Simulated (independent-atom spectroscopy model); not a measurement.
Simulated for a thin foil from relativistic binary-encounter-Bethe cross sections with tabulated yields, Coster-Kronig feeding and branching; no absorption or detector response. Only a fixed set of main lines is modelled (Kα, Kβ; from Sc Lℓ, Lη, Lα, Lβ1-4,6,15, Lγ1-3; from Gd Mα and Mβ, which are rough), and Siegbahn partners within 80 eV are merged at their weighted mean. Lines under 0.5 % are left out. Conditions: 200 keV beam, spectrum up to 20 keV.

**Question.** Which composition gives this spectrum?

```csv
energy (keV),relative intensity
0.183,100.0
1.686,2.3
1.762,0.84
1.922,57.5
1.996,24.5
2.068,3.6
14.933,32.0
16.734,5.2
17.013,0.70
```

In this model the signal per atom, relative to the largest, is 0.290 for the peak at 0.183, 1.00 for the peak at 1.922.

A. YB₂
B. YB₁₂
C. YB₄
D. YB₆

**Answer.** D. Assignments: 0.183 B Kα1,2, 1.686 Y Lℓ, 1.762 Y Lη, 1.922 Y Lα1,2, 1.996 Y Lβ1, 2.068 Y Lβ3,4, 14.933 Y Kα1,2, 16.734 Y Kβ1,3, 17.013 Y Kβ2. Intensity over signal per atom gives B 100.0/0.290 ≈ 340, Y 57.5/1.00 ≈ 57, in the ratio 6 : 1.
